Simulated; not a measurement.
## Relaxation of Tl₂Cr

Theory: DFT PBE, scalar-relativistic, plane waves, PAW. (420 eV cutoff, 9×9×12 k-mesh, Gaussian smearing of 0.10 eV, collinear spin)

What was changed in CrB2: B → Tl on all its sites, cell and atoms relaxed.

Spin-orbit coupling is left out, which matters for the bands and energies of heavy elements.

Input:

```yaml
crystal:
  lattice:
    - [5.2033725333, 0.0, 0.0]
    - [-2.6016862667, 4.5062527992, 0.0]
    - [0.0, 0.0, 3.3095195577]
  atoms:
    - { symbol: Cr, position: [0.0, 0.0, 0.0], spin: 4.73 }
    - { symbol: Tl, position: [0.3333333333, 0.6666666667, 0.5] }
    - { symbol: Tl, position: [0.6666666667, 0.3333333333, 0.5] }
basis:
  ecutwfc: 420
kpoints:
  mp_grid: { grid: [9, 9, 12] }
hamiltonian:
  xc: pbe
scf:
  occupations: { method: gaussian, width: 0.1 }
output:
  forces: true
  stress: true
  eigenvalues: true
  populations: true
magnetization:
  spin_polarized: true
relax:
  adjacent_minimum: "off"
  f_tol: 0.01
  max_steps: 60
  cell: { stress_tol: 0.1 }
```

F is the free energy. Steps run on the plane waves of an earlier cell, but the last one, and at times one on the way, on a freshly chosen basis, so a repeated geometry can differ a little in energy.

Steps:

| step | F − F(1) (eV) | largest force component (eV/Å) | V (Å³/atom) | P (GPa) |
| --- | --- | --- | --- | --- |
| 1 | 0.0000 | 0.000 | 25.867 | 0.27 |
| 2 | -0.0294 | 0.000 | 25.940 | 0.14 |
| 3 | -0.0326 | 0.000 | 26.001 | 0.03 |
| 4 | -0.0329 | 0.000 | 26.041 | -0.02 |
| 5 | -0.0332 | 0.000 | 26.041 | -0.02 |

Relaxed structure:

```cif
data_structure
_symmetry_space_group_name_H-M 'P 1'
_symmetry_Int_Tables_number 1
_cell_length_a 5.3170
_cell_length_b 5.3170
_cell_length_c 3.1910
_cell_angle_alpha 90.000
_cell_angle_beta 90.000
_cell_angle_gamma 120.000
_cell_volume 78.12
loop_
_atom_site_label
_atom_site_type_symbol
_atom_site_fract_x
_atom_site_fract_y
_atom_site_fract_z
_atom_site_occupancy
Cr1 Cr 0.00000 0.00000 0.00000 1
Tl1 Tl 0.33333 0.66667 0.50000 1
Tl2 Tl 0.66667 0.33333 0.50000 1
```

The structure is hexagonal, space group P6/mmm (No. 191). Conventional cell: a = 5.317 Å, b = 5.317 Å, c = 3.191 Å, α = 90.00°, β = 90.00°, γ = 120.00°. Cr (site symmetry 6/mmm) has 2 Cr at 3.19 Å and 12 Tl at 3.46 Å as nearest neighbours. Tl (site symmetry -6m2) has 5 Tl at 3.07 to 3.19 Å and 6 Cr at 3.46 Å as nearest neighbours.

The run converged. The run took roughly 2.1 core-minutes.